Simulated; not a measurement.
# Is this Y3Ga stable against decomposition?

The calculation used DFT PBE, scalar-relativistic, plane waves, PAW. All cells share a 420 eV cutoff and Γ-centred k meshes spaced about 0.3 Å⁻¹ or finer (0.25 for metals, 2π included). No spin polarisation.

The zero of energy is the elements' standard structures at the same level; no fitted shifts are applied.

Temperature and zero-point effects are left out.

The competitors are the elements and 7 reference phases of this chemical system (from databases or known types: Y3Ga, Y3Ga2, Y5Ga3, YGa, YGa2, YGa3, YGa6), relaxed at the same level; other known phases may be missing.

The candidate was reached from: AlV3 type (Cmmm), changed on relaxing.

```yaml
crystal:
  lattice:
    - [3.54445, 0.00000, 0.00000]
    - [0.00000, 3.54445, 0.00000]
    - [0.00000, 0.00000, 8.94586]
  atoms:
    - { symbol: Y, position: [0.50000, 0.50000, 0.79479] }
    - { symbol: Y, position: [0.00000, 0.00000, 0.50000] }
    - { symbol: Y, position: [0.50000, 0.50000, 0.20521] }
    - { symbol: Ga, position: [0.00000, 0.00000, 0.00000] }
```

**Question.** Is it stable, and against what?

**Answer.** Not stable. Its formation energy is -0.291 eV/atom. The lowest competing mixture at this composition is this:

```json
{"phase": "Y", "space group": "-", "source": "element", "share of atoms": "0.3750", "ΔE_f (eV/atom)": "0.000"}
{"phase": "Y3Ga2", "space group": "I4/mcm (No. 140)", "source": "Materials Project", "share of atoms": "0.6250", "ΔE_f (eV/atom)": "-0.580"}
```

The mixture lies at -0.362 eV/atom, and the candidate lies 71 meV/atom above it. It is metastable at best. Phonons aren't part of this comparison.
